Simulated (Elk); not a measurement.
**Compton profiles of CdPt (P4/mmm)**

```
CELL_PARAMETERS angstrom
2.98546 0.00000 0.00000
0.00000 2.98546 0.00000
0.00000 0.00000 3.84605
ATOMIC_POSITIONS crystal
Cd 0.00000 0.00000 0.00000
Pt 0.50000 0.50000 0.50000
```

Conventional cell: a = 2.985 Å, b = 2.985 Å, c = 3.846 Å, α = 90.00°, β = 90.00°, γ = 90.00°. Cd (atom 1) has 8 Pt at 2.86 Å and 4 Cd at 2.99 Å as nearest neighbours. Pt (atom 2) is surrounded by 8 Cd at 2.86 Å and 4 Pt at 2.99 Å.

Computed, not measured; unless marked otherwise by PBEsol, all-electron APW+lo in Elk 11.2.3 with local patches, scalar-relativistic. k mesh 10×10×8, Fermi-Dirac smearing of 0.054 eV, RKmax 7.5. Cell and positions are as listed in the database, not relaxed. The structure is one entry of a database and needn't be the stable phase.

The momentum density of the 48 electrons in bands (cores left out) is summed up to 8 bohr⁻¹ and integrated over planes: J(p) = ∬ ρ(p) d²p⊥, in electrons a cell per bohr⁻¹, impulse approximation, no correlation correction.

**Question.** What are the directional profiles (Cartesian directions)?

**Answer.** 

```tsv
p (bohr⁻¹)	J[x]	J[z]
0.00	11.146	11.234
0.25	10.873	10.930
0.50	9.900	9.941
0.75	8.666	8.659
1.00	7.821	7.644
1.25	6.698	6.575
1.50	5.425	5.368
1.75	4.163	4.382
2.00	3.404	3.453
2.25	2.747	2.690
2.50	2.146	2.084
2.75	1.641	1.655
3.00	1.311	1.343
3.25	1.099	1.099
3.50	0.940	0.940
3.75	0.821	0.820
4.00	0.728	0.729
```

**Question.** How many electrons have |p| along the first direction under 4 bohr⁻¹?

**Answer.** Twice the area under J[x] is 36.80 (the cutoff trims the planes, and the coarse grid in p adds an error of a per cent or so) of 48; the rest lies at higher momentum, in the tails that orthogonality to the cores and any tightly bound shells give, or beyond the cutoff.

Keep in mind: no spin-orbit coupling on heavy atoms; this read-out of Elk was held against a second program or published values on a few crystals only; momentum cutoff trims the tails of tight shells; anisotropy of a metal carries mesh noise.

Cost: the Elk run behind this (2 atoms in its input, one SCF iteration) took 2.4 min (wall time) on one thread of Arm Neoverse V2. Command: `OMP_NUM_THREADS=1 elk`. The host was shared with other jobs, which can slow a run.
